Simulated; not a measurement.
# How far is this Si₃BTe₂ from the hull?

All numbers below come from DFT PBE, scalar-relativistic, plane waves, PAW. Settings: cutoff 420 eV, Γ-centred meshes spaced at most about 0.3 Å⁻¹, and about 0.25 Å⁻¹ or finer for metals (2π included), Gaussian smearing. No spin polarisation.

Energies over the elements count from the elements' standard structures at the same level, with no fitted energy shifts.

Temperature and zero-point effects are left out. Weakly bound directions are ill-defined at this level, which has no dispersion term (Si3BTe2 Pmm2). These runs have no spin–orbit coupling, which can matter for Te. In Si3BTe2 Pmm2 an odd number of electrons in the primitive cell allows no gap without spin; a larger cell or a magnetic state could open one. The reference form of Te is held partly by dispersion forces, which this level lacks.

The competitors are the elements and 4 reference phases of this chemical system (from databases or known types: BTe, SiB3, SiB6, SiTe), relaxed at the same level; some compounds that the Crystallography Open Database lists (SiTe2) aren't among them, so the margin is a lower bound.

The candidate was reached from: a relaxed cell, shaken at random and relaxed again.

```
Si B Te
1.0
     3.54868    0.00000    0.00000
     0.00000    3.71131    0.00000
     0.00000    0.00000   11.30460
Si B Te
3 1 2
Direct
  0.50000 0.00000 0.96847
  0.00000 0.00000 0.83544
  0.00000 0.50000 0.14848
  0.50000 0.50000 0.05743
  0.00000 0.00000 0.30747
  0.00000 0.50000 0.68271
```

The lowest competing mixture at this composition:

| phase | space group | source | share of atoms | ΔE_f (eV/atom) |
| --- | --- | --- | --- | --- |
| Si | - | element | 0.4444 | -0.0007 |
| Te | - | element | 0.3333 | 0.000 |
| SiB3 | Imma (No. 74) | Materials Project | 0.2222 | -0.040 |

The lowest database cell of Si (-0.0007) lies slightly below the reference, hence the non-zero entry.

Question: What are the hull's energy here, the candidate's formation energy and its margin?

Answer: The hull lies at -0.009 eV/atom, the weighted sum of the last column. The candidate has 0.050 eV/atom, which is at least 59 meV/atom above it. The candidate matches no cell in the subsets of the Crystallography Open Database and the Materials Project at hand. Checks: no imaginary mode at Γ (other wave vectors untested). It holds Si–Si chains (shortest 2.33 Å).
